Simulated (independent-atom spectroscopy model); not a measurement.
Calculated for a thin film: kinematic factor at the mean atomic weight, Rutherford cross section in the laboratory frame with L'Ecuyer screening, area = atoms × cross section. Energy loss, isotope splitting and nuclear resonances are left out, resolution is ideal, and atoms about as light as the ion give no peak. Conditions: 1 MeV ⁴He ions, scattering angle 160°.

Question: Which composition gives this spectrum?

```
energy (keV)  relative intensity
         800               100.0
         864                18.3
         894                55.9
```

In this model the signal per atom, relative to the largest, is 0.298 for the peak at 800, 0.654 for the peak at 864, 1.00 for the peak at 894.

A. LaGa₆Pd
B. La₂Ga₁₂Pd
C. LaGa₂Pd₂
D. LaGa₃Pd₂

Answer: B. Assignments: 800 Ga, 864 Pd, 894 La. Intensity over signal per atom gives Ga 100.0/0.298 ≈ 340, Pd 18.3/0.654 ≈ 28, La 55.9/1.00 ≈ 56, in the ratio 12 : 1 : 2.
